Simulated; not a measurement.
An elastic tensor (GPa, Voigt order, standard axes) from PBEsol (plane waves, PAW):

```
 165  26.8  52.5   0.0   0.0   0.0
26.8   165  53.9   0.0   0.0   0.0
52.5  53.9   136   0.0   0.0   0.0
 0.0   0.0   0.0  67.8   0.0   0.0
 0.0   0.0   0.0   0.0  67.9   0.0
 0.0   0.0   0.0   0.0   0.0  42.2
```

Q: Which compound is it?
A) SiGe, Pmma (Si on 2e, Ge on 2f)
B) TiSi2, Fddd (Ti on 8b, Si on 16f)
C) SiO2, Pbcn (Si on 4c, O on 8d)
D) TiSi, Pnma (Ti on 4c, Si on 4c)

A: A, SiGe, Pmma (Si on 2e, Ge on 2f)

The start of the workflow was typed in or built on a structure type; neither database checked (COD, Materials Project) lists it. Its standing as an ambient phase is unchecked. Symmetry was held in the PBEsol relaxation; of distortions, only those at the zone centre were tested.

Potentials: the earlier of the program's two PAW sets. The files were generated under PBE; for other functionals the program regenerates the frozen cores, and for LDA and PBEsol the local potential too.
